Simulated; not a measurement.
# AgAt (substituted AgI cell start) from one functional to the next

The compound was started in one structure type and brought to zero pressure at each level (plane-wave PAW code unnamed, Gaussian smearing of 0.05 eV, scalar-relativistic unless SOC, spin–orbit coupling, is named).

The structure was built from a prototype; whether the compound forms in it isn't claimed.

The cell at PBEsol (neighbours within 15 % of each site's shortest distance, so a longer bond may be listed from one end only): Symmetry: F-43m, No. 216, cubic system. Conventional cell: a = 6.638 Å, b = 6.638 Å, c = 6.638 Å, α = 90.00°, β = 90.00°, γ = 90.00°. Ag (site symmetry -43m) is surrounded by 4 At at 2.87 Å. Around At (site symmetry -43m) lie 4 Ag at 2.87 Å.

```tsv
level	cutoff (eV)	k-mesh	final group	a (Å)	V (Å³/atom)	gap (eV)	B0 (GPa)	E_f (eV/atom)
PBEsol	600	8×8×8	F-43m	6.638	36.56	0.29	32	-0.05
r²SCAN	600	8×8×8	F-43m	6.762	38.65	0.92	27	-0.16
```

Task: Estimate the row for PBE (600 eV, 8×8×8 mesh).

Result: final group F-43m, a (Å) 6.817, V (Å³/atom) 39.61, gap (eV) 0.50, B0 (GPa) 24, E_f (eV/atom) -0.15.

Volumes against PBE: PBEsol −7.7 %, r²SCAN −2.4 %. PBEsol < PBE is the usual order of volumes: a stronger gradient correction lowers the energy of inhomogeneous, expanded densities and so lengthens the bonds (here 2.7 % in length from PBEsol to PBE, a third of the change in volume). Of these two, the larger cell is the softer: stretching the PBEsol crystal to the PBE volume along its own (Murnaghan) curve would take its modulus to B0 (V0/V)^B0′ = 32 × (36.56/39.61)^5.4 = 21 GPa, against 24 GPa found, so volume alone would soften it more than is found. r²SCAN widens the gap by 0.42 eV over PBE, as meta-GGAs in the generalised Kohn–Sham scheme often do. The formation energy spans 0.11 eV/atom over the functionals (r²SCAN and PBE lowest, PBEsol highest); the spread holds the functional's effect on the elements as well as on the compound.

The heavy elements are treated without spin–orbit coupling. The PAW datasets are PBE ones. The gaps are differences of one-electron levels. E_f is the formation energy from the elements run alike, at 0 K, without zero-point energy; it is good to about 0.01 eV/atom as a calculation.

All runs used the PAW datasets of the set soft_2.

Wall-clock times with 2 atoms in the input, where recorded: PBEsol single point (5 runs), 2.7 to 12 s each on 4 threads (processor not recorded); PBE single point (8 runs), 6.5 to 52 s each on 2 threads of Arm Neoverse N1; r2SCAN single point (6 runs), 14 to 71 s each on 2 threads of Arm Neoverse N1. Launch command of the longest: `dft run input.yaml --threads 2 --pin off --max-ram 3072MiB --backend cpu --events-out ev --progress --plain --runs-dir out`. The times give a sense of scale, and aren't a controlled comparison. Some hosts were shared, so the times are rough. The program was a development build.
